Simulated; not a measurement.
Does relaxation matter for the field gradients of ZnS with Ag replacing Zn?

Start: a supercell of ZnS (wurtzite type, P6_3mc) built from a structure deposited in the COD, with all atoms left at the host's positions.

```yaml
crystal:
  lattice:
    - [7.62200, 0.00000, 0.00000]
    - [-5.71650, 9.90127, 0.00000]
    - [0.00000, 0.00000, 12.46800]
  atoms:
    - { symbol: Ag, position: [0.16667, 0.22222, 0.00000] }
    - { symbol: Zn, position: [0.16667, 0.22222, 0.50000] }
    - { symbol: Zn, position: [0.16667, 0.55556, 0.00000] }
    - { symbol: Zn, position: [0.16667, 0.55556, 0.50000] }
    - { symbol: Zn, position: [0.16667, 0.88889, 0.00000] }
    - { symbol: Zn, position: [0.16667, 0.88889, 0.50000] }
    - { symbol: Zn, position: [0.66667, 0.22222, 0.00000] }
    - { symbol: Zn, position: [0.66667, 0.22222, 0.50000] }
    - { symbol: Zn, position: [0.66667, 0.55556, 0.00000] }
    - { symbol: Zn, position: [0.66667, 0.55556, 0.50000] }
    - { symbol: Zn, position: [0.66667, 0.88889, 0.00000] }
    - { symbol: Zn, position: [0.66667, 0.88889, 0.50000] }
    - { symbol: Zn, position: [0.33333, 0.11111, 0.25000] }
    - { symbol: Zn, position: [0.33333, 0.11111, 0.75000] }
    - { symbol: Zn, position: [0.33333, 0.44444, 0.25000] }
    - { symbol: Zn, position: [0.33333, 0.44444, 0.75000] }
    - { symbol: Zn, position: [0.33333, 0.77778, 0.25000] }
    - { symbol: Zn, position: [0.33333, 0.77778, 0.75000] }
    - { symbol: Zn, position: [0.83333, 0.11111, 0.25000] }
    - { symbol: Zn, position: [0.83333, 0.11111, 0.75000] }
    - { symbol: Zn, position: [0.83333, 0.44444, 0.25000] }
    - { symbol: Zn, position: [0.83333, 0.44444, 0.75000] }
    - { symbol: Zn, position: [0.83333, 0.77778, 0.25000] }
    - { symbol: Zn, position: [0.83333, 0.77778, 0.75000] }
    - { symbol: S, position: [0.16667, 0.22222, 0.19250] }
    - { symbol: S, position: [0.16667, 0.22222, 0.69250] }
    - { symbol: S, position: [0.16667, 0.55556, 0.19250] }
    - { symbol: S, position: [0.16667, 0.55556, 0.69250] }
    - { symbol: S, position: [0.16667, 0.88889, 0.19250] }
    - { symbol: S, position: [0.16667, 0.88889, 0.69250] }
    - { symbol: S, position: [0.66667, 0.22222, 0.19250] }
    - { symbol: S, position: [0.66667, 0.22222, 0.69250] }
    - { symbol: S, position: [0.66667, 0.55556, 0.19250] }
    - { symbol: S, position: [0.66667, 0.55556, 0.69250] }
    - { symbol: S, position: [0.66667, 0.88889, 0.19250] }
    - { symbol: S, position: [0.66667, 0.88889, 0.69250] }
    - { symbol: S, position: [0.33333, 0.11111, 0.44250] }
    - { symbol: S, position: [0.33333, 0.11111, 0.94250] }
    - { symbol: S, position: [0.33333, 0.44444, 0.44250] }
    - { symbol: S, position: [0.33333, 0.44444, 0.94250] }
    - { symbol: S, position: [0.33333, 0.77778, 0.44250] }
    - { symbol: S, position: [0.33333, 0.77778, 0.94250] }
    - { symbol: S, position: [0.83333, 0.11111, 0.44250] }
    - { symbol: S, position: [0.83333, 0.11111, 0.94250] }
    - { symbol: S, position: [0.83333, 0.44444, 0.44250] }
    - { symbol: S, position: [0.83333, 0.44444, 0.94250] }
    - { symbol: S, position: [0.83333, 0.77778, 0.44250] }
    - { symbol: S, position: [0.83333, 0.77778, 0.94250] }
```

Sites (sets of like atoms) are named by element and the number of their first atom in this list.

Method: Kohn–Sham DFT, PBE, plane waves and PAW, scalar-relativistic, 420 eV cutoff, Γ-centred 3×2×2 k-points, Fermi–Dirac smearing 0.01 eV, cell charge -1.

The largest force at the start is 1.9 eV/Å. Relaxing the ions at fixed cell moves them by 0.173 Å at most (atom 40, S) and 0.058 Å rms.

| site | atom | moved (Å) | first shell before | first shell after | V_zz before (10²¹ V/m²) | η before |
| --- | --- | --- | --- | --- | --- | --- |
| Ag | 1 | 0.097 | 4 S at 2.31–2.40 Å | 4 S at 2.46–2.47 Å | 3.87 | 0.13 |
| Zn6 | 6 | 0.035 | 4 S at 2.31–2.40 Å | 4 S at 2.32–2.34 Å | 1.59 | 0.16 |
| Zn7 | 7 | 0.049 | 4 S at 2.31–2.40 Å | 4 S at 2.29–2.36 Å | 2.96 | 0.25 |
| Zn8 | 8 | 0.040 | 4 S at 2.31–2.40 Å | 4 S at 2.31–2.34 Å | 1.50 | 0.09 |
| Zn10 | 10 | 0.039 | 4 S at 2.31–2.40 Å | 4 S at 2.32–2.34 Å | 1.62 | 0.12 |
| Zn12 | 12 | 0.040 | 4 S at 2.31–2.40 Å | 4 S at 2.32–2.34 Å | 1.60 | 0.16 |
| Zn14 | 14 | 0.038 | 4 S at 2.31–2.40 Å | 4 S at 2.28–2.35 Å | 0.59 | 0.63 |
| Zn16 | 16 | 0.029 | 4 S at 2.31–2.40 Å | 4 S at 2.29–2.35 Å | 0.68 | 0.66 |
| Zn18 | 18 | 0.052 | 4 S at 2.31–2.40 Å | 4 S at 2.32–2.34 Å | 1.48 | 0.00 |
| Zn20 | 20 | 0.042 | 4 S at 2.31–2.40 Å | 4 S at 2.28–2.35 Å | 0.61 | 0.62 |
| Zn22 | 22 | 0.058 | 4 S at 2.31–2.40 Å | 4 S at 2.33–2.34 Å | 1.52 | 0.10 |
| Zn23 | 23 | 0.007 | 4 S at 2.31–2.40 Å | 4 S at 2.33–2.34 Å | 2.12 | 0.01 |
| Zn24 | 24 | 0.052 | 4 S at 2.31–2.40 Å | 4 S at 2.32–2.34 Å | 1.54 | 0.01 |
| S37 | 37 | 0.014 | 4 Zn at 2.31–2.40 Å | 4 Zn at 2.33–2.34 Å | -1.32 | 0.22 |
| S40 | 40 | 0.173 | 1 Ag at 2.31 Å, 3 Zn at 2.31–2.40 Å | 3 Zn at 2.28–2.29 Å, 1 Ag at 2.47 Å | -3.98 | 0.03 |
| S44 | 44 | 0.130 | 3 Zn at 2.31–2.40 Å, 1 Ag at 2.31 Å | 3 Zn at 2.28–2.29 Å, 1 Ag at 2.47 Å | -4.21 | 0.14 |

Task: What are V_zz and η after the relaxation?

Result: 

| site | atom | V_zz after | η after | change of V_zz |
| --- | --- | --- | --- | --- |
| Ag | 1 | -0.74 | 0.98 | -4.61 |
| Zn6 | 6 | 0.42 | 0.88 | – |
| Zn7 | 7 | 2.69 | 0.25 | -0.27 |
| Zn8 | 8 | -0.53 | 0.49 | -2.03 |
| Zn10 | 10 | -0.36 | 0.76 | -1.98 |
| Zn12 | 12 | -0.42 | 0.85 | -2.02 |
| Zn14 | 14 | -2.08 | 0.12 | -2.67 |
| Zn16 | 16 | -1.89 | 0.04 | -2.57 |
| Zn18 | 18 | -0.75 | 0.11 | -2.23 |
| Zn20 | 20 | -2.15 | 0.11 | -2.76 |
| Zn22 | 22 | -0.68 | 0.55 | -2.20 |
| Zn23 | 23 | 0.53 | 0.10 | -1.59 |
| Zn24 | 24 | -0.70 | 0.23 | -2.24 |
| S37 | 37 | -0.88 | 0.19 | +0.44 |
| S40 | 40 | -4.77 | 0.14 | -0.79 |
| S44 | 44 | -4.76 | 0.25 | -0.55 |

The largest change of V_zz along a kept axis is on Ag, from 3.87 to -0.74. In per cent, |V_zz| changes by -75 to -9 on Zn, -33 to +20 on S (all sites that start above 0.5, bar those whose gradient vanishes or changes sign or whose main axis turns by over 40°). Where |V_zz| stays above 0.1 and the axes keep their order, η moves most on Ag, from 0.13 to 0.98. On Zn10, Zn12, Zn22, Zn8, Zn14, S45, S34, S28 (not all in the table) V_xx and V_yy change places (or their axes turn by over 50°), so the two values of η hide a larger change. V_zz changes sign on Ag (axis turned by 16°), Zn10 (same axis), Zn12 (axis turned by 11°), Zn24 (same axis), Zn22 (same axis), Zn8 (axis turned by 11°), Zn18 (same axis), Zn16 (axis turned by 31°) and 6 more sites (not all in the table). On Zn6, Zn5, Zn3, Zn11, Zn9, Zn13, Zn19, Zn15 and 14 more sites (not all in the table) the largest principal value lies along another axis in the second run, so the two V_zz can't be compared directly. The table leaves out 32 of the 48 sites, with |V_zz| up to 4.70; their tensors move by 1.97 at most along any direction. The statements above cover all sites. The host's own positions weren't relaxed first, so part of the change far from the defect can be the host's relaxation.

The defect repeats with the cell of 48 atoms, so it feels its images: sites between two images don't show the values beside a lone defect, and zeros or small values of η there can come from the images' arrangement. S and Zn carry a gradient in the pure host already, so the values there aren't the defect's effect alone. A uniform background compensates the cell's charge. Without spin–orbit coupling (the program notes it for Ag) the gradients can shift by some per cent, and by up to a factor of two, as the program warns.
Before: The neighbours have not yet relaxed around the defect (largest force 1.9 eV/Å), so a real crystal will differ.

Time and hardware: of two timed runs behind this (inputs of 48 atoms), the shorter took 2.2 min of wall time and the longer 6.4 min, on 4 threads of Arm Neoverse V1. Launch command: `dft run input.yaml --threads 4 --pin off --max-ram 8192MiB --backend cpu --events-out ev --progress --plain --runs-dir out`. The machines were shared with other jobs. The program was a development build.
